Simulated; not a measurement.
**Settings compared: BaTiF₃**

The input file (plane waves):

```yaml
crystal:
  lattice:
    - [4.2747648, 0.0, 0.0]
    - [0.0, 4.2747648, 0.0]
    - [0.0, 0.0, 4.2747648]
  atoms:
    - { symbol: F, position: [0.0, 0.0, 0.5] }
    - { symbol: F, position: [0.5, 0.0, 0.0] }
    - { symbol: F, position: [0.0, 0.5, 0.0] }
    - { symbol: Ti, position: [0.5, 0.5, 0.5] }
    - { symbol: Ba, position: [0.0, 0.0, 0.0] }
  symmetry: { tolerance: 0.0003 }
kpoints:
  mp_grid: { grid: [4, 4, 4], shift: [0, 0, 0] }
magnetization:
  spin_polarized: false
scf:
  occupations: { method: fermi_dirac }
hamiltonian:
  pseudopotentials: { kind: paw }
  xc: r2scan
basis:
  ecutwfc: 500
output:
  forces: true
  stress: true
  eigenvalues: true
  write_density: true
  write_potential: true
  elf: true
  volumetric_format: npy
```

Launch command:

```bash
dft run input.yaml --threads 1 --pin off --max-ram 2560MiB --backend cpu --events-out ev --progress --plain --runs-dir out
```

Origin of the cell: a known structure type with other elements, at an estimated volume, so it need not be a known compound.

The smearing width isn't typed, so it takes its default of 0.1 eV.

Output of this run (shortened):

```
SCF iter   1: F=—  HF=-10894.167529 eV  Δρ=2.57e-2  dr2=3.36e-1  dr2_τ=2.80e-1
SCF iter   2: F=—  HF=-10894.402586 eV  Δρ=2.01e-2  dr2=1.00e-1  dr2_τ=9.67e-3
SCF iter   3: F=—  HF=-10894.459769 eV  Δρ=1.27e-2  dr2=3.74e-2  dr2_τ=2.32e-3
SCF iter   4: F=—  HF=-10894.499185 eV  Δρ=4.24e-3  dr2=1.35e-2  dr2_τ=8.42e-4
SCF iter   5: F=—  HF=-10894.497158 eV  Δρ=1.54e-3  dr2=4.66e-4  dr2_τ=8.55e-5
SCF iter   6: F=—  HF=-10894.497758 eV  Δρ=6.30e-4  dr2=2.20e-4  dr2_τ=2.05e-5
SCF iter   7: F=—  HF=-10894.497906 eV  Δρ=1.74e-4  dr2=2.09e-5  dr2_τ=2.35e-7
SCF iter   8: F=—  HF=-10894.497930 eV  Δρ=4.57e-5  dr2=1.41e-6  dr2_τ=3.34e-8
SCF iter   9: F=—  HF=-10894.497931 eV  Δρ=1.95e-5  dr2=4.11e-7  dr2_τ=1.07e-8
SCF iter  10: F=-10894.497931 eV  HF=-10894.497931 eV  Δρ=6.51e-6  dr2=2.57e-8  dr2_τ=2.21e-9
SCF 1 converged in 10 iterations: F = -10894.497931 eV  dr2 = 2.57e-8
SCF converged after 10 iterations
Free energy (F): -10894.497931 eV
Harris-Foulkes:  -10894.497931 eV  (|F-HF|=1.35e-8)
Internal energy: -10894.294360 eV  (E = F + TS)
E sigma→0 (E₀):  -10894.396146 eV
Entropy (-TS):   -0.203572 eV (-40.714 meV/atom)
Fermi energy:    10.250286 eV
--- Per-component energies (eV) ---
  E_band       = -291.475016
  E_kinetic    = 1096.135964
  E_local      = -2992.571945  (includes V_loc(G=0)·N_el)
  E_nonlocal   = 295.907508
  E_hartree    = 1168.127923
  E_xc         = -493.626194
  E_vxc        = -636.896168  (∫ρ·V_xc dr)
  E_paw        = -6924.547235  (= ΣΔE_a)
  E_vpaw       = -432.230358  (= ΣTr[D̂ρ^β])
  E_aug_tail   = 0.003790  (compensation charges beyond the density's cutoff)
  E_vtau       = 41.917828  (kinetic-family band-sum trace: ∫τ·v_τ [+ j·A + Jᵃ·Aᵃ] dr)
  E_ewald      = -3043.446955
  E_core_change = -0.277216  (= ΣΔE_core)
  E_smearing   = -0.203572  (= −TS)
  Σ components = -10894.497931   (vs F -10894.497931, Δ=0.00e0)
--- Forces (eV/Å), atoms counted from 1 ---
  atom   1  F      0.000000    -0.000000     0.000000
  atom   2  F      0.000000    -0.000000     0.000000
  atom   3  F      0.000000     0.000000    -0.000000
  atom   4  Ti     0.000000    -0.000000    -0.000000
  atom   5  Ba     0.000000     0.000000    -0.000000
  max |Σ_I F_I| component: 0.0 eV/Å
--- Stress (GPa, compression-positive) ---
       49.584158       0.000000       0.000000
        0.000000      49.584158       0.000000
        0.000000       0.000000      49.584158
  P = ⅓ Tr σ = 49.5842 GPa (495.842 kbar)
```

The same input was run again with these changes:

1. `scf.eigensolver.kind` default → davidson
2. `basis.xc_grid` default → 2
3. `basis.xc_grid` default → 4
4. `crystal.atoms[0].symbol` F → f; `scf.max_iter` default → 80

```csv
run,end,SCF iterations,P (GPa),max force component (eV/Å),moment (μB),ΔE(σ→0) (meV/atom)
base,converged,10,49.58,0.000,–,0
1,converged,10,49.58,0.000,–,0.00
2,converged,10,49.58,0.000,–,-0.12
3,converged,10,49.58,0.000,–,0.00
4,input refused,0,–,–,–,–
```

Energies are compared only where functional, datasets, charge and starting cell are the same.

Caveats of the base run: no moments, though an odd count or open d shells may carry them; the given cell is far from equilibrium, with atoms too close or a volume far off; the k mesh is coarse if the cell is a metal.

Time of the base run: 5.8 s on 1 thread of Arm Neoverse V1, with other jobs on the host, peak memory 0.47 GiB, from the program's own first density.
